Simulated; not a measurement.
CaTiO₃ (cubic perovskite)

```
CELL_PARAMETERS angstrom
      7.60726     0.00000     0.00000
      3.80363     3.80363     0.00000
      3.80363     0.00000     3.80363
ATOMIC_POSITIONS crystal
  Ca 0.00000 0.00000 0.00000
  Ca 0.50000 0.00000 0.00000
  Ti 0.75000 0.50000 0.50000
  Ti 0.25000 0.50000 0.50000
  O  0.50000 0.50000 0.50000
  O  0.00000 0.50000 0.50000
  O  0.00000 0.50000 0.00000
  O  0.50000 0.50000 0.00000
  O  0.00000 0.00000 0.50000
  O  0.50000 0.00000 0.50000
```

A phonon eigenvector at R = (0.5, 0.5, 0.5) is frozen into this cell: atom i moves by Q times the vector below, so Q is the largest atomic displacement, in Å. The cell is held. It is one choice among 3 degenerate patterns. (q is in reciprocal vectors of the primitive cell; the cell shown is doubled to hold the pattern.)

```json
[
 {"atom": "Ti3", "x": "0.000", "y": "0.000", "z": "-1.000"},
 {"atom": "Ti4", "x": "0.000", "y": "0.000", "z": "1.000"}
]
```

Atoms not listed stay in place.

The numbers are results of LDA (plane waves to 420 eV, PAW, scalar-relativistic), not measurements. k mesh 9×9×9 (Γ-centred), Fermi-Dirac smearing 0.05 eV. Left out: 4 of 13 points, with atoms too close for the PAW data. CaTiO3 is run without spin polarisation. CaTiO3 was relaxed with its symmetry unable to fall. This is a high-temperature form of CaTiO3.

```
Q (Å)   −dE/dQ from forces (eV/Å)
------  -------------------------
-0.187                     15.733
-0.140                     11.152
-0.093                      7.127
-0.047                      3.472
0.000                       0.000
0.047                      -3.472
0.093                      -7.127
0.140                     -11.152
0.187                     -15.733
```

**Question.** What harmonic wavenumber does the curvature at Q = 0 give?

**Answer.** 458 cm⁻¹. E″ = 73.74 eV/Å², M = Σ mᵢ|uᵢ|² = 95.7 u, ν̃ = 521.5·√(|E″|/M).

(A displaced cell: forces are minus the slopes of the energy, force constants its curvatures, and phonons follow from these.)
